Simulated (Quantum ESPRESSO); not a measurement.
## Calculated data, Ti$_{4}$NO$_{6}$F (made-up cell)

Computed with Quantum ESPRESSO 7.5. Calculation on a made-up crystal cell, not a measurement, run twice, once with a planted mistake found by running each candidate: periodic Kohn-Sham density functional theory in plane waves with PseudoDojo standard norm-conserving scalar-relativistic pseudopotentials, each functional with its own files (v0.5 for PBE, v0.4.1 for LDA and PBEsol), no spin polarisation, no spin-orbit coupling, atoms not relaxed, stress positive in tension, energies less a fixed whole-eV offset for each atom's element; levels are Kohn-Sham levels at fractions of this cell's reciprocal vectors, counted from the reference band (half the neutral cell's valence electrons, rounded up) at Gamma; error bars cover cutoff and k-mesh only, not smearing or the files; each bar is the largest change over components, and at least 0.002 eV, 0.002 eV per angstrom or 0.02 GPa; a charged cell sits in a uniform background, with energy and stress on this program's zero of potential; no dispersion term; energies are for the whole cell, and the offsets were chosen from early runs and are not element reference energies; a distance is the largest change of any value in units of its error bar (the energy's for the smearing term), a scale change is of lengths, and a coarse mesh keeps the half-step shift.

Entry: Ti$_{4}$NO$_{6}$F (made-up cell)

Intended structure:
```
cell vectors (Å)
   4.8229     0.0093    -0.0133
   0.0093     4.8098     0.0360
  -0.0133     0.0360     4.6917
atoms (fractions of the cell vectors)
Ti  0.00630  0.00590 -0.00600
Ti  0.00411  0.48534  0.47765
Ti  0.50164  0.00812  0.51301
Ti  0.51082  0.48937  0.00462
O   0.24817  0.24384  0.24424
N   0.25259  0.25653  0.74400
F   0.24963  0.73528  0.26793
O   0.24745  0.75407  0.74667
O   0.77157  0.23931  0.24144
O   0.76342  0.23598  0.75270
O   0.74259  0.76532  0.25200
O   0.74784  0.75543  0.75726
```

```
lattice type                         : fluorite
intended functional                  : pbe
intended cutoff                      : 1143 eV
intended fermi dirac smearing        : 0.025 eV
intended scf tolerance               : 1e-07 eV
intended electrons removed           : 0
healthy free energy less offsets     : 0.195 eV
healthy scf iterations               : 22
healthy smearing term minus ts       : 0 eV
healthy pressure                     : 14.67 GPa
healthy stress xx                    : -9.34 GPa
healthy stress yy                    : -11.14 GPa
healthy stress zz                    : -23.52 GPa
healthy stress yz                    : -0.2 GPa
healthy stress xz                    : 1.08 GPa
healthy stress xy                    : -1.11 GPa
healthy reference band               : 48
faulty free energy less offsets      : -0.047 eV
faulty scf iterations                : 26
faulty smearing term minus ts        : 0 eV
faulty pressure                      : 4.66 GPa
faulty stress xx                     : 0.4 GPa
faulty stress yy                     : -1.34 GPa
faulty stress zz                     : -13.03 GPa
faulty stress yz                     : -0.12 GPa
faulty stress xz                     : 0.97 GPa
faulty stress xy                     : -0.97 GPa
faulty reference band                : 48
candidate k points along each vector : 1
candidate cutoff                     : 673 eV
candidate smearing                   : 0.9 eV
candidate functional                 : pbesol
candidate scf tolerance              : 0.1 eV
candidate electrons removed          : -1
candidate scale change               : 1.23 percent
candidate first exchanged site       : 7
candidate second exchanged site      : 12
intended k mesh                      : 5 x 5 x 5, shifted by half a step
structure shown                      : as intended, without the mistake
fault kind                           : cell scaled
other mistakes compared              : 7
distance from healthy                : 166.9 error bars
distance from nearest other mistake  : 214.7 error bars
healthy error bar energy             : 0.002 eV
healthy error bar stress             : 0.06286 GPa
healthy error bar force              : 0.005907 eV/Å
healthy error bar next band up       : 0.002191 eV
```

Atoms:
```tsv
atoms element	atom site	atom energy offset (eV)
Ti	1	-1614
Ti	2	-1614
Ti	3	-1614
Ti	4	-1614
O	5	-452
N	6	-283
F	7	-677
O	8	-452
O	9	-452
O	10	-452
O	11	-452
O	12	-452
```

Healthy forces:
```tsv
site	x (eV/Å)	y (eV/Å)	z (eV/Å)
1	-0.421	0.569	-2.644
2	-0.942	-1.569	2.976
3	0.55	0.684	2.649
4	0.827	-0.898	-2.753
5	1.1	-0.184	0.009
6	0.664	0.454	0.06
7	0.317	0.471	-1.298
8	0.202	0.194	0.915
9	-1.321	1.718	0.766
10	-0.965	1.095	-0.662
11	0.113	-1.356	0.147
12	-0.125	-1.177	-0.164
```

Healthy levels:
```tsv
level k point	next band up (eV)
Gamma	0.571
(1/2,1/2,1/2)	0.821
(0.15,0,0)	0.703
(0,0.15,0)	0.648
(0,0,0.15)	0.616
```

Faulty forces:
```tsv
site	x (eV/Å)	y (eV/Å)	z (eV/Å)
1	-0.516	0.688	-2.577
2	-0.811	-1.606	2.73
3	0.561	0.646	2.628
4	0.837	-0.901	-2.641
5	1	-0.146	0.019
6	0.625	0.397	0.026
7	0.231	0.372	-1.169
8	0.211	0.26	0.865
9	-1.177	1.67	0.699
10	-0.887	0.957	-0.598
11	0.106	-1.29	0.142
12	-0.18	-1.048	-0.123
```

Faulty levels:
```tsv
level k point	next band up (eV)
Gamma	0.558
(1/2,1/2,1/2)	0.783
(0.15,0,0)	0.679
(0,0.15,0)	0.629
(0,0,0.15)	0.599
```

Candidate mistake: coarse kmesh, low cutoff, wide smearing, wrong functional, loose scf, wrong charge, cell scaled, atoms exchanged
